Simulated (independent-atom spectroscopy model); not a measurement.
## X-ray fluorescence of Rb₂WSe₄

Material: Rb₂WSe₄, density 4.597 g/cm³ (from a DFT-relaxed cell). Calculated with the Sherman equation for a thick sample under monochromatic light: primary fluorescence only, ideal detector. Only a fixed set of main lines is modelled (Kα, Kβ; from Sc Lℓ, Lη, Lα, Lβ1-4,6,15, Lγ1-3; from Gd Mα and Mβ, which are rough), and Siegbahn partners within 80 eV are merged at their weighted mean. Lines under 1 keV or 0.3 % are left out.

Input settings:

```yaml
task: "xrf"
elements: ["Rb", "W", "Se"]
counts: [2, 1, 4]
density: 4.597   # g/cm^3
photon_energy: 15.0   # keV
incidence_angle: 45   # deg
take_off_angle: 45   # deg
```

Conditions: 15 keV photons, incidence 45°, take-off 45° from the surface.

```csv
energy (keV),assignment,relative intensity,depth (μm)
1.379,"Se Lα1,2",0.32,1.0
7.387,W Lℓ,0.55,6.7
8.391,"W Lα1,2",14.1,8.1
9.525,W Lβ4,1.2,9.5
9.672,W Lβ1,11.2,9.7
9.819,W Lβ3,1.6,9.8
9.960,"W Lβ2,15",3.1,10
11.208,"Se Kα1,2",100.0,9.2
11.285,W Lγ1,2.0,9.3
11.646,"W Lγ2,3",0.64,8.7
12.494,"Se Kβ1,3",14.7,9.0
12.652,Se Kβ2,0.82,9.1
```

The depth is the 1/e sampling depth of each line in this geometry.

No peak is listed for Rb: its lines are not excited, lie outside the range or fall under the cut.
